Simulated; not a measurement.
# Which starts lead to the lowest Be2Zn3Te3 cell?

All numbers below come from DFT PBE, scalar-relativistic, plane waves, PAW. Each cell gets a short relaxation within its symmetry: 420 eV, a coarse mesh through Γ, smearing of 0.2 eV, at most 16 steps to 0.08 eV/Å and 0.8 GPa. No spin polarisation. Energies are free energies per atom, good to about 0.1 eV/atom between metallic cells, end volumes are rough, and groups of ends are read at 0.1 Å.

The candidates are structure types from databases with the species swapped, cells proposed by chemical analogy and random cells on Wyckoff sites, with guessed sizes.

```tsv
#	made from	sites	V start (Å³/atom)
1	random sites (P4/mmm)	Be 2g; Zn 2e, 1c; Te 1d, 1b, 1a	20.3
2	random sites (P-62m)	Be 2c; Zn 3f; Te 3f	19.4
3	random sites (Cmmm)	Be 4h; Zn 4j, 2b; Te 4k, 2a	20.4
4	random sites (I4/mmm)	Be 4e; Zn 4c, 2a; Te 4d, 2b	22.1
5	Zr2Pd3Rh3 cell (Pmmm)	Be 2q; Zn 2t, 1g; Te 1e, 1d, 1b	21.9
6	random sites (R-3m)	Be 6c; Zn 9e; Te 9d	21.5
7	Ti3In3Rh2 cell (P-62m)	Be 2c; Zn 3g; Te 3f	19.5
8	proposed by analogy (P4/mmm)	Be 2h; Zn 2h, 1b; Te 1a, 2g	19.3
9	random sites (P6/mmm)	Be 2e; Zn 2d, 1b; Te 2c, 1a	19.9
10	Nb2Al3Ga3 cell (P-4m2)	Be 2g; Zn 1d, 1a, 1c; Te 2g, 1b	18.8
11	Zr2Zn3Ga3 cell (Pmmm)	Be 2q; Zn 1b, 1g, 1e; Te 2t, 1d	20.0
12	proposed by analogy (P3m1)	Be 1a, 1c; Zn 1b, 1a, 1c; Te 1b, 1a, 1c	19.5
13	random sites (P4/mmm)	Be 2h; Zn 2e, 1a; Te 2h, 1b	21.5
14	Nd2In3Sn3 cell (Pmmm)	Be 2q; Zn 1e, 1d, 1b; Te 2t, 1g	19.7
15	random sites (Pm-3m)	Be 1b, 1a; Zn 3c; Te 3d	21.4
16	proposed by analogy (P3m1)	Be 1b, 1a; Zn 1c, 1b, 1a; Te 1b, 1a, 1c	25.0
17	proposed by analogy (P-3m1)	Be 2d; Zn 2d, 1b; Te 2d, 1a	21.3
18	Nb3V3Ge2 cell (R32)	Be 6c; Zn 9d; Te 9e	19.6
19	proposed by analogy (P-4m2)	Be 2g; Zn 2g, 1d; Te 2f, 1a	20.6
20	random sites (P6/mmm)	Be 2e; Zn 1a, 2c; Te 3g	20.8
21	Mn3Fe3Ge2 cell (P-6m2)	Be 1b, 1e; Zn 3j; Te 3k	17.5
22	random sites (R-3m)	Be 6c; Zn 6c, 3b; Te 6c, 3a	22.2
23	random sites (P6/mmm)	Be 2c; Zn 3f; Te 2e, 1b	21.2
24	random sites (R-3m)	Be 3a, 3b; Zn 9e; Te 9d	22.0
25	V3Cr3Si2 cell (R32)	Be 6c; Zn 9e; Te 9d	18.1
26	random sites (P-3m1)	Be 2d; Zn 3e; Te 3f	20.5
```

Q: Rank the ends, and say which starts fall together.

A: The lowest end has space group P3m1 (No. 156) and 23.0 Å³/atom; only candidate 16 reaches it. The lowest start before relaxing, candidate 16, is that one. 1 other end lies within 0.1 eV/atom of it, so the top isn't resolved yet.

| # | E start (eV/atom) | E end (eV/atom) | end group | V end (Å³/atom) | finished | same end as |
| --- | --- | --- | --- | --- | --- | --- |
| 16 | 0.11 | 0.00 | P3m1 | 23.0 | yes | - |
| 19 | 0.30 | 0.07 | P-4m2 | 25.2 | yes | - |
| 3 | 3.57 | 0.23 | Cmmm | 28.9 | yes | - |
| 17 | 0.28 | 0.24 | P-3m1 | 22.9 | yes | - |
| 25 | 0.84 | 0.30 | R32 | 21.1 | yes | - |
| 18 | 0.79 | 0.30 | R32 | 21.1 | yes | 25 |
| 4 | 1.52 | 0.31 | I4/mmm | 21.2 | yes | - |
| 7 | 0.59 | 0.33 | P-62m | 22.9 | yes | - |
| 21 | 1.00 | 0.34 | P-6m2 | 20.8 | stopped early | - |
| 12 | 0.72 | 0.38 | P3m1 | 30.0 | yes | - |
| 2 | 4.03 | 0.38 | P-62m | 33.9 | yes | - |
| 24 | 0.89 | 0.40 | Pm-3m | 21.0 | yes | - |
| 15 | 0.40 | 0.40 | Pm-3m | 20.8 | yes | 24 |
| 11 | 0.72 | 0.43 | Pmmm | 21.1 | yes | - |
| 14 | 0.78 | 0.44 | Pmmm | 21.0 | stopped early | 11 |
| 10 | 0.72 | 0.45 | P-4m2 | 24.2 | yes | - |
| 5 | 0.75 | 0.50 | Pmmm | 22.5 | yes | - |
| 8 | 0.61 | 0.53 | P4/mmm | 20.3 | yes | - |
| 6 | 1.74 | 0.54 | R-3m | 27.7 | yes | - |
| 26 | 1.83 | 0.54 | P-3m1 | 29.5 | yes | - |
| 13 | 2.51 | 0.60 | P4/mmm | 33.8 | yes | - |
| 1 | 4.33 | 0.73 | P4/mmm | 36.4 | yes | - |
| 22 | 5.25 | 0.73 | R-3m | 21.8 | stopped early | - |
| 20 | 1.54 | 0.85 | P6/mmm | 26.0 | yes | - |
| 9 | 1.96 | 0.90 | P6/mmm | 29.1 | yes | - |
| 23 | 4.48 | 1.07 | P6/mmm | 53.2 | yes | - |

Energies count from the lowest end; groups are read at 0.1 Å. Cells stopped early, at the step cap or the time limit, are upper bounds. Ends are matched loosely, so a merged end can be a slightly distorted copy, and ends listed apart can be strained forms of one structure.

These runs have no spin–orbit coupling, which can matter for Te. The runs shown took about 27 CPU minutes on Intel(R) Xeon(R) Gold 6455B (Sapphire Rapids), a shared host. Some types were kept out of the candidates beforehand, so the set may lack a known form.
